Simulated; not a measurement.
Question: Ti2Cu (MoSi2 or CaC2 type, space group No. 139) is relaxed with LDA (plane waves, PAW). What lattice parameters of the conventional cell result?

Answer: a = 2.865 Å, c = 10.469 Å.

Question: Give the free coordinates with the occupied sites.

Answer: In one choice of origin and axes:

```
atom  site  symmetry       x       y       z
----  ----  --------  ------  ------  ------
Ti      4e       4mm  0.0000  0.0000  0.3387
Cu      2a     4/mmm  0.0000  0.0000  0.0000
```

Space group I4/mmm (MoSi2 or CaC2 type). The workflow started from a Materials Project entry (that database holds measured and hypothetical structures alike); the Crystallography Open Database copy checked does not list it. Its standing as an ambient phase is unchecked. The LDA relaxation kept the symmetry of its start; whether a distortion lowers the energy is not shown. The run is not spin-polarised. Axis ratios of metals converge slowly with the k-mesh, so a and c are less sure than the volume.

Potentials: the later of the program's two PAW sets.
